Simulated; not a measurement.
A starting guess for LaC:

```yaml
crystal:
  lattice:
    - [0.00000, 2.75920, 2.75920]
    - [2.75920, 0.00000, 2.75920]
    - [2.75920, 2.75920, 0.00000]
  atoms:
    - { symbol: La, position: [0.00000, 0.00000, 0.00000] }
    - { symbol: C, position: [0.50000, 0.50000, 0.50000] }
```

What pressure does DFT-PBE with PAW potentials find here?

-3.6 GPa.

Cell and atoms are relaxed under the start's symmetry. What changes?

The volume shrinks by 5.1 % and the energy changes by -12 meV/atom; space group Fm-3m. Structure at the end of this first relaxation, on a coarse k-mesh:
```yaml
crystal:
  lattice:
    - [0.00000, 2.71181, 2.71181]
    - [2.71181, 0.00000, 2.71181]
    - [2.71181, 2.71181, 0.00000]
  atoms:
    - { symbol: La, position: [0.00000, 0.00000, 0.00000] }
    - { symbol: C, position: [0.50000, 0.50000, 0.50000] }
```

The start of the workflow was typed in or built on a structure type; neither database checked (COD, Materials Project) lists it. Whether it is the stable phase at ambient conditions was not checked. Symmetry was held in the PBE relaxation; its stability against distortions is not shown here. Its formation energy is positive at this level, so the cell may be metastable or incomplete. Spin–orbit coupling is left out wherever it is not named.

Potentials: the earlier of the program's two PAW sets.
